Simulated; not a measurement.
Li$_{3}$Sb:
Space group P6₃/mmc (No. 194); a = 4.6788 Å, b = 4.6788 Å, c = 8.3300 Å, α = 90.00°, β = 90.00°, γ = 120.00°

```
atom  site  symmetry       x       y       z
----  ----  --------  ------  ------  ------
Li      4f       3m.  0.6667  0.3333  0.0877
Li      2b      -6m2  0.0000  0.0000  0.2500
Sb      2c      -6m2  0.3333  0.6667  0.2500
```

Relaxed with r²SCAN. DFT-r²SCAN with PAW potentials gives a gap of 0.86 eV.

What gap does HSE06 give on the same cell (PAW)?

0.95 eV, 0.10 eV more. The hybrid was solved on a coarser mesh and at special points; its gap is the smallest among all of these.

| k | v1 r²SCAN | c1 r²SCAN | v1 HSE06 | c1 HSE06 |
|---|---|---|---|---|
| Γ | 0.00 | 2.38 | 0.00 | 2.44 |
| A | -0.23 | 3.43 | ___ | ___ |
| K | -1.55 | 0.86 | -1.65 | 0.95 |
| H | -1.24 | 2.55 | ___ | ___ |
| M | -0.91 | 2.10 | ___ | ___ |
| L | -1.37 | 1.85 | ___ | ___ |

Top valence (v1) and lowest conduction level (c1) in eV from each method's valence maximum (which need not be a listed point): supply the withheld HSE06 values.


- M, v1 HSE06: -0.97
- M, c1 HSE06: 2.27
- A, v1 HSE06: -0.25
- A, c1 HSE06: 3.56
- L, v1 HSE06: -1.45
- L, c1 HSE06: 1.97
- H, v1 HSE06: -1.31
- H, c1 HSE06: 2.72

Cost on shared cores: the r²SCAN run (SCF on a 7×7×4 mesh, then bands and DOS) around 90 core-seconds (rough), the HSE06 run (SCF on 4×4×2, then a few points) roughly 4 core-minutes; the tasks are unlike.

Space group P6_3/mmc. The workflow started from a Materials Project entry (that database holds measured and hypothetical structures alike); the Crystallography Open Database files this formula in space group No. 194, but the cells were not matched. Its standing as an ambient phase is unchecked. The cell was relaxed with r²SCAN under the symmetry of its start; whether a distortion lowers the energy is not shown. Scalar-relativistic: spin–orbit coupling is off unless named, which matters more the heavier the elements.

Potentials: the later of the program's two PAW sets.
